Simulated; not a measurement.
A starting guess for YN:

```yaml
crystal:
  lattice:
    - [3.02177, 0.00000, 0.00000]
    - [0.00000, 3.02177, 0.00000]
    - [0.00000, 0.00000, 3.02177]
  atoms:
    - { symbol: Y, position: [0.00000, 0.00000, 0.00000] }
    - { symbol: N, position: [0.50000, 0.50000, 0.50000] }
```

Task: What pressure does PBEsol (plane waves, PAW) find here?

Result: -9.1 GPa.

Task: Cell and atoms are relaxed under the start's symmetry. What changes?

Result: The volume shrinks by 6.2 % and the energy changes by -26 meV/atom; space group Pm-3m. Structure at the end of this first relaxation, on a coarse k-mesh:
```yaml
crystal:
  lattice:
    - [2.95790, 0.00000, 0.00000]
    - [0.00000, 2.95790, 0.00000]
    - [0.00000, 0.00000, 2.95790]
  atoms:
    - { symbol: Y, position: [0.00000, 0.00000, 0.00000] }
    - { symbol: N, position: [0.50000, 0.50000, 0.50000] }
```

The start of the workflow was typed in or built on a structure type; neither database checked (COD, Materials Project) lists it. COD files the formula under space group No. 225, so this cell is another polymorph or a model. Its standing as an ambient phase is unchecked. The cell was relaxed with PBEsol under the symmetry of its start; whether a distortion lowers the energy is not shown. The run is not spin-polarised.

Potentials: the later of the program's two PAW sets.
